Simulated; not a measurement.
## La₄MgNiO₈: field gradients at two levels of theory

Cell: a Materials Project structure (computed, not necessarily an observed phase), atoms as given.

Space group Cmmm (No. 65); a = 5.5406, b = 12.5311, c = 5.5363 Å.

```
site  Wyckoff  site symmetry       x       y       z
 La1       4i            m2m  0.5000  0.6367  0.0000
 La3       4j            m2m  0.5000  0.8633  0.5000
  Mg       2b            mmm  0.5000  0.0000  0.0000
  Ni       2d            mmm  0.0000  0.0000  0.5000
  O7       4i            m2m  0.5000  0.8213  0.0000
  O9       8o            .m.  0.2514  0.0000  0.2490
 O11       4j            m2m  0.5000  0.3211  0.5000
```

One atom of each set is listed; the run and its k-mesh use a cell of 14 atoms with edges of 6.85, 6.85, 5.54 Å.

First run. The numbers come from a DFT calculation (PBE, plane waves and PAW, scalar-relativistic, collinear spin, 420 eV cutoff, Γ-centred 4×4×4 k-points, Fermi–Dirac smearing 0.02 eV). Start moments as typed (μB): 2 on each Ni, none on the rest.

```
site  V_zz (10²¹ V/m²)     η  m (μB)
 La1            -17.09  0.02    0.00
 La3            -15.91  0.01    0.00
  Mg              2.94  0.00    0.01
  Ni              9.97  0.01    1.50
  O7             -2.82  0.01    0.00
  O9              1.13  0.56    0.07
 O11             -0.13  0.02    0.08
```

Second run. The same atoms and settings, except that a Hubbard term is added (U = 5.0 eV on Ni d).

(1) What does the second run give?

Answers

(1) 

```tsv
site	V_zz	η	change of V_zz	m (μB)
La1	-17.20	0.02	-0.11	0.00
La3	-16.62	0.00	-0.71	0.00
Mg	3.05	0.00	+0.11	0.01
Ni	10.64	0.00	+0.67	1.63
O7	-2.87	0.01	-0.05	0.00
O9	-0.51	0.31	–	0.05
O11	-1.15	0.00	-1.02	0.05
```

The largest change of V_zz along a kept axis is on O11, from -0.13 to -1.15. In per cent, |V_zz| changes by +1 to +4 on La, +4 on Mg, +7 on Ni, +2 on O (all sites that start above 0.5, bar those whose gradient vanishes or changes sign or whose main axis turns by over 40°). On O9 the largest principal value lies along another axis in the second run, so the two V_zz can't be compared directly.

With these PAW files V_zz is typically within 2 to 3 % of all-electron values, but misses above 10 % occur on Ni. All moments are parallel here, as the start or the cell imposes; many such compounds order antiparallel, where fields and spin densities carried over to other atoms largely cancel. The magnetic order is the one that the run reached from its start moments, not necessarily the measured one.
For the first run: Without spin–orbit coupling (the program notes it for La) the gradients can shift by some per cent, and by up to a factor of two, as the program warns. With a gap of 0.4 eV on this mesh, small gradients can still move by 0.1 × 10²¹ V/m² or more as the k-mesh gets denser.
For the second run: The program didn't check the stability of this electronic state in full, so a lower one may lie near. Without spin–orbit coupling (the program notes it for La) the gradients can shift by some per cent, and by up to a factor of two, as the program warns.

Cost: of two timed runs behind this (inputs of 14 atoms), the shorter needed 5 min of wall time and the longer 6.7 min, on one thread of Arm Neoverse N1. Launch command: `dft run input.yaml --threads 1 --pin off --max-ram 3072MiB --backend cpu --events-out ev --progress --plain --runs-dir out`. The hosts were shared, and the program was a development build.
